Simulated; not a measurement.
# GdO, relaxed from a rocksalt start to space group R-3m (read at 0.02 Å)

Level of theory: DFT, r²SCAN, scalar-relativistic, collinear spin; plane waves to 500 eV with PAW datasets, Γ-centred 12×12×6 mesh, 0.05 eV Gaussian smearing. The datasets are the program's generated set soft_2.

```xyz
4
Lattice="0.0000 2.4305 2.4305 2.4305 0.0000 2.4305 4.8848 4.8848 -0.0238" Properties=species:S:1:pos:R:3 pbc="T T T"
Gd    2.4364    2.4364    2.4245
O     0.0000    0.0000    0.0000
Gd    4.8788    4.8788    2.4126
O     2.4424    2.4424   -0.0119
```

The start was a prototype's sites filled with these elements. The Crystallography Open Database lists the compound in space group F-43m, so this is a trial structure.

Magnetic state: antiferromagnetic, site spin moments Gd 6.94, -6.94 μB.

The cell above was scaled in volume, and shape and atoms were relaxed at each volume within its symmetry. Energies are counted from the cell above.

Cell and atoms are those of this level's equilibrium.

```json
{"V (Å³/atom)": "13.88", "ΔE (meV/atom)": "?", "P (GPa)": "?", "largest moment (μB)": "?"}
{"V (Å³/atom)": "14.17", "ΔE (meV/atom)": "2.9", "P (GPa)": "3.3", "largest moment (μB)": "6.93"}
{"V (Å³/atom)": "14.46", "ΔE (meV/atom)": "0.0", "P (GPa)": "0.0", "largest moment (μB)": "6.94"}
{"V (Å³/atom)": "14.75", "ΔE (meV/atom)": "2.7", "P (GPa)": "-2.9", "largest moment (μB)": "6.95"}
{"V (Å³/atom)": "15.04", "ΔE (meV/atom)": "10.4", "P (GPa)": "-5.4", "largest moment (μB)": "6.96"}
```

(1) Fill in the withheld row.

(2) What do the points give for the equilibrium volume, the bulk modulus and its pressure derivative (third-order Birch–Murnaghan)?

Answers:

(1) ΔE (meV/atom): 12.0, P (GPa): 6.9, largest moment (μB): 6.92.

(2) V0 = 14.46 Å³/atom, B0 = 154 GPa, B0′ isn't fixed: the energies give 4.6, and a fit of the pressures differs by over 0.35.

B0·V0 = 153.9 GPa × 14.46 Å³ = 13.89 eV/atom sets the scale: near the minimum ΔE ≈ ½ B0 V0 x², with x = V/V0 − 1, and a pressure of 1.5 GPa squeezes the volume by about 1 %. At the ends of the curve: x = −4.0 % predicts 11.1 meV/atom and the run gives 12.0; x = +4.0 % predicts 11.1 meV/atom and the run gives 10.4. Compression costs more and expansion less than the parabola says, since the crystal stiffens as it shrinks; B0′ measures that.

Without a U the 4f levels of Gd lie too near the Fermi level, so their share of the states there, and what hangs on it, is overstated. These numbers lack spin–orbit coupling. The run wasn't fully tested for a lower electronic state. Site moments are of spin, integrated over atomic spheres. The run is a metal.

Timing: 5 of the runs behind this (inputs of 4 atoms) took 84 s to 2.6 min of wall time each (median 2 min), on 2 threads of Arm Neoverse V2. Launch command: `dft run input.yaml --threads 2 --pin off --max-ram 2662MiB --backend cpu --events-out ev --progress --plain --runs-dir out`. The hosts were shared, and the program was a development build.
